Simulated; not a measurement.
Crystals of one structure type (CsCl type), relaxed and computed with an electronic-structure code at the PBEsol level (PAW).

| crystal | a (Å) | ΔH_f (eV/atom) | spin order and moments (μB) | B₀ by P(V) fit (GPa) |
|---|---|---|---|---|
| SiGe | 3.197 | 0.41 | not spin-polarised | 85.1 |
| MnGe | 2.894 | 0.04 | ferromagnetic; net 0.43 per atom; largest site about 1.0 | 188 |
| NiGe | 2.929 | -0.12 | moments vanished | 154 |
| SnGe | 3.532 | 0.17 | not spin-polarised | 65.7 |
| GePt | 3.142 | -0.16 | not spin-polarised | 171 |

Spin orders computed, not proven ground states: MnGe, CsCl type ferromagnetic. Constructed cells (a structure type filled with these elements, in neither database checked): SiGe, CsCl type; MnGe, CsCl type; NiGe, CsCl type; SnGe, CsCl type; GePt, CsCl type. Began spin-polarised and lost the moments: NiGe, CsCl type. Unstable at this level: SiGe, CsCl type; SnGe, CsCl type. All cells were relaxed under the symmetry of their starts (and spin orders); stability against distortions was not tested throughout. Rows with no word on spin ran without spin polarisation. Scalar-relativistic: spin–orbit coupling is off unless named, which matters more the heavier the elements.

Potentials: the earlier of the program's two PAW sets. The files were generated under PBE; for other functionals the program regenerates the frozen cores, and for LDA and PBEsol the local potential too.

Formation energies count from the lowest solids of the elements computed at the same level, not from gases.
